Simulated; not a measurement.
Input:

Input:
```yaml
crystal:
  lattice:
    - [2.8205076708, 0.0, 0.0]
    - [-1.4102538354, 2.4426312945, 0.0]
    - [0.0, 0.0, 9.3012043549]
  atoms:
    - { symbol: Ag, position: [0.0, 0.0, 0.0] }
    - { symbol: Ag, position: [0.0, 0.0, 0.5] }
    - { symbol: Ag, position: [0.3333333333, 0.6666666667, 0.25] }
    - { symbol: Ag, position: [0.6666666667, 0.3333333333, 0.75] }
kpoints:
  mp_grid: { grid: [17, 17, 5] }
  band_path:
    path:
      - [[0.0, 0.0, 0.0], [0.5, 0.0, 0.0], [0.3333333333, 0.3333333333, 0.0], [0.0, 0.0, 0.0], [0.0, 0.0, 0.5], [0.5, 0.0, 0.5], [0.3333333333, 0.3333333333, 0.5], [0.0, 0.0, 0.5]]  # Γ-M-K-Γ-A-L-H-A
      - [[0.5, 0.0, 0.5], [0.5, 0.0, 0.0]]  # L-M
      - [[0.3333333333, 0.3333333333, 0.5], [0.3333333333, 0.3333333333, 0.0]]  # H-K
    npoints: 12
basis: { xc_grid: 2 }
hamiltonian:
  xc: lda
  pseudopotentials: { paw: { folder: ./paw }, kind: paw }
scf:
  n_extra_bands: 8
  convergence: { dr2_threshold: 0.0000000001 }
  occupations: { method: gaussian, width: 0.1 }
checkpoint: { write: metal.run }
output:
  forces: true
  stress: true
  eigenvalues: true
  cutoff_correction: 700 eV
  dos:
    e_range: [-15.0, 12.0]
    de: 0.05
    nscf_kmesh: { grid: [25, 25, 7] }
    projected: { site_lists: { cell: [Ag] } }
```

Output (shortened):

```
Pseudopotential: Ag, paw, valence charge 19
Functional definition: SPW92
Crystal: 4 atoms, lattice volume = 64.080 Å³
Basis set: ecut = 420 eV, 1279 PW (Γ), exchange–correlation on 40×40×128 points (8 copies of the dense FFT grid, shifted against one another)
Bands: 46, of which v1, the nominal top of the filled ones, is band 38 counted from 1 (37 counted from 0)
Symmetry: 24 space group operations
Space group: P63/mmc (ITA 194), of the structure as read, at distance tolerance 4.0e-5 Å
k-points: 99 of 1445
SCF iter   1: F=—  HF=-29834.420364 eV  |F-HF|=—  |Δ(HF+E_count)|=         —  Δρ=9.26e-2  dr2=5.64e0  ethr=3.10e-3  ⟨swp⟩=5.3  Hψ=14521  notcnv=0  defer=74
preconditioner: auto → Kerker (q_TF=auto, 2.807 Å⁻¹)
SCF iter   2: F=—  HF=-29832.990346 eV  |F-HF|=—  |Δ(HF+E_count)|=    1.43e0  Δρ=3.01e-2  dr2=5.87e-1  ethr=3.10e-3  ⟨swp⟩=2.1  Hψ=7918  notcnv=0  defer=249
SCF iter   3: F=—  HF=-29832.800467 eV  |F-HF|=—  |Δ(HF+E_count)|=   1.90e-1  Δρ=1.14e-2  dr2=6.01e-2  ethr=7.72e-4  ⟨swp⟩=2.2  Hψ=6828  notcnv=0  defer=249
SCF iter   4: F=—  HF=-29832.789474 eV  |F-HF|=—  |Δ(HF+E_count)|=   1.10e-2  Δρ=2.59e-3  dr2=2.09e-3  ethr=7.91e-5  ⟨swp⟩=2.4  Hψ=7213  notcnv=0  defer=249
SCF iter   5: F=—  HF=-29832.789471 eV  |F-HF|=—  |Δ(HF+E_count)|=   2.90e-6  Δρ=3.68e-4  dr2=8.27e-5  ethr=2.75e-6  ⟨swp⟩=2.6  Hψ=8273  notcnv=0  defer=249
SCF iter   6: F=—  HF=-29832.789486 eV  |F-HF|=—  |Δ(HF+E_count)|=   1.50e-5  Δρ=1.13e-4  dr2=7.53e-6  ethr=1.09e-7  ⟨swp⟩=2.5  Hψ=7168  notcnv=0  defer=249
SCF iter   7: F=—  HF=-29832.789487 eV  |F-HF|=—  |Δ(HF+E_count)|=   1.14e-6  Δρ=5.00e-5  dr2=1.27e-6  ethr=9.91e-9  ⟨swp⟩=2.0  Hψ=7656  notcnv=0  defer=249
SCF iter   8: F=—  HF=-29832.789487 eV  |F-HF|=—  |Δ(HF+E_count)|=   8.04e-7  Δρ=1.31e-5  dr2=9.91e-8  ethr=1.67e-9  ⟨swp⟩=2.8  Hψ=7974  notcnv=0  defer=249
SCF iter  11: F=-29832.789487 eV  HF=-29832.789487 eV  |F-HF|=7.28e-12  |Δ(HF+E_count)|=  2.91e-11  Δρ=1.12e-7  dr2=1.31e-11  ethr=1.00e-12  ⟨swp⟩=3.5  Hψ=12607  notcnv=0
SCF 1 converged in 11 iterations: F = -29832.789487 eV  dr2 = 1.31e-11
NSCF: frozen V_eff on 111 k-points
NSCF: frozen V_eff on 260 k-points
SCF converged after 11 iterations
Free energy (F): -29832.789487 eV
Harris-Foulkes:  -29832.789487 eV  (|F-HF|=7.28e-12)
Internal energy: -29832.783776 eV  (E = F + TS)
E sigma→0 (E₀):  -29832.786631 eV
Entropy (-TS):   -0.005710 eV (-1.428 meV/atom)
Estimated correction to a cutoff of 700 eV: -0.006864 eV
Fermi energy:    18.421761 eV
--- Per-component energies (eV) ---
  E_band       = -873.723638
  E_kinetic    = 1873.270454
  E_local      = -7960.560333  (includes V_loc(G=0)·N_el)
  E_nonlocal   = 154.698078
  E_hartree    = 3936.043476
  E_xc         = -634.542553
  E_vxc        = -807.250016  (∫ρ·V_xc dr)
  E_paw        = -15293.257578  (= ΣΔE_a)
  E_vpaw       = -2005.970333  (= ΣTr[D̂ρ^β])
  E_aug_tail   = 0.001354  (compensation charges beyond the density's cutoff)
  E_ewald      = -11911.335906
  E_core_change = 2.899232  (= ΣΔE_core)
  E_smearing   = -0.005710  (= −TS)
  E_closure    = 0.000000  (closes the sum)
  Σ components = -29832.789487   (vs F -29832.789487, Δ=0.00e0)
  [band-id]    e_kinetic+e_local+e_nonlocal+2·e_hartree+e_vxc+e_vpaw+e_augmentation_tail = -873.723844   (vs E_band -873.723638, Δ=-2.06e-4)
--- Forces (eV/Å), atoms counted from 1 ---
  atom   1  Ag     0.00000000     0.00000000     0.00000000
  atom   2  Ag     0.00000000     0.00000000     0.00000000
  atom   3  Ag     0.00000000     0.00000000     0.00000000
  atom   4  Ag     0.00000000     0.00000000     0.00000000
  max |Σ_I F_I| component: 9.25e-18 eV/Å
--- Stress (GPa, compression-positive) ---
       -0.000482       0.000000       0.000000
        0.000000      -0.000482       0.000000
        0.000000       0.000000       0.001131
  P = ⅓ Tr σ = 0.0001 GPa (0.001 kbar)
--- Band table (eV; the first three rows and the last of 99) ---
  k-point 0: bands = ["-73.6443", "-73.6347", "-73.6313", "-73.6216", "-37.2657", "-37.1647", "-37.1623", "-37.0936", "-37.0936", "-37.0805", "-37.0805", "-37.0765", "-37.0765", "-37.0634", "-37.0634", "-37.0603", "9.9514", "11.4086", "11.4125", "11.4715", …
  k-point 1: bands = ["-73.6438", "-73.6368", "-73.6291", "-73.6222", "-37.2607", "-37.1952", "-37.1317", "-37.0928", "-37.0928", "-37.0835", "-37.0835", "-37.0734", "-37.0734", "-37.0653", "-37.0641", "-37.0641", "10.0329", "11.0627", "11.4873", "11.5634", …
  k-point 2: bands = ["-73.6422", "-73.6398", "-73.6262", "-73.6238", "-37.2463", "-37.2237", "-37.1030", "-37.0907", "-37.0907", "-37.0875", "-37.0875", "-37.0801", "-37.0695", "-37.0695", "-37.0662", "-37.0662", "10.2703", "10.6364", "11.5281", "11.5711", …
  k-point 98: bands = ["-73.6164", "-73.6164", "-73.6129", "-73.6128", "-37.2313", "-37.2312", "-37.2212", "-37.2139", "-37.1988", "-37.1961", "-37.1820", "-37.1763", "-37.1276", "-37.1200", "-37.1151", "-37.1124", "12.1552", "12.1627", "12.4513", "12.4974", …
```

Cost: around 50 core-seconds (rough) on shared cores.

Space group P6_3/mmc (dhcp (α-La type)). The workflow started from a Materials Project entry (that database holds measured and hypothetical structures alike); the Crystallography Open Database files this formula in space group No. 194, but the cells were not matched. It is not the phase usual at ambient conditions (space group No. 225). Symmetry was held in the LDA relaxation; whether a distortion lowers the energy is not shown. No spin polarisation was allowed. Spin–orbit coupling is left out wherever it is not named.

Potentials: the earlier of the program's two PAW sets. The files were generated under PBE; for other functionals the program regenerates the frozen cores, and for LDA and PBEsol the local potential too.

The program is a plane-wave DFT code.
